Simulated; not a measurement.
Problem. Each is relaxed and computed with r²SCAN in a plane-wave PAW code. Which is the only one with a gap?
A) CaO, P6_3/mmc (Ca on 2d, O on 2c)
B) Ti2AlC, P6_3/mmc (Ti on 4f, Al on 2d, C on 2a)
C) Ti3CuC2, P6_3/mmc (Ti on 4f, Ti on 2a, Cu on 2b, C on 4f)
D) AlCr2C, P6_3/mmc (Al on 2d, Cr on 4f, C on 2a)

Solution. A, CaO, P6_3/mmc (Ca on 2d, O on 2c). CaO: gap 3.63 eV (direct); AlCr2C: metal; Ti3CuC2: metal; Ti2AlC: metal. Typed or built starts, not in the databases checked: Ti3CuC2, P6_3/mmc (Ti on 4f, Ti on 2a, Cu on 2b, C on 4f). Not the usual ambient phase: CaO, P6_3/mmc (Ca on 2d, O on 2c). Standing as an ambient phase not checked: Ti2AlC, P6_3/mmc (Ti on 4f, Al on 2d, C on 2a). All cells were relaxed under the symmetry of their starts (and spin orders); stability against distortions was not tested throughout. Rows with no word on spin ran without spin polarisation.

Potentials: the earlier of the program's two PAW sets. The files were generated under PBE; for other functionals the program regenerates the frozen cores, and for LDA and PBEsol the local potential too.
